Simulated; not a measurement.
Consider the following.

ZnF2:
```yaml
crystal:
  lattice:
    - [4.70266, 0.00000, 0.00000]
    - [0.00000, 4.70266, 0.00000]
    - [0.00000, 0.00000, 3.12760]
  atoms:
    - { symbol: Zn, position: [0.00000, 0.00000, 0.00000] }
    - { symbol: Zn, position: [0.50000, 0.50000, 0.50000] }
    - { symbol: F, position: [0.30318, 0.30318, 0.00000] }
    - { symbol: F, position: [0.19682, 0.80318, 0.50000] }
    - { symbol: F, position: [0.69682, 0.69682, 0.00000] }
    - { symbol: F, position: [0.80318, 0.19682, 0.50000] }
```

This is the r²SCAN-relaxed structure.

All from r²SCAN (plane waves, PAW), unless another level is named. Predict the Bader charges.

Zn +1.53, F -0.77 e.

Space group P4_2/mnm (rutile). The cell was relaxed with r²SCAN under the symmetry of its start.

Potentials: the later of the program's two PAW sets.
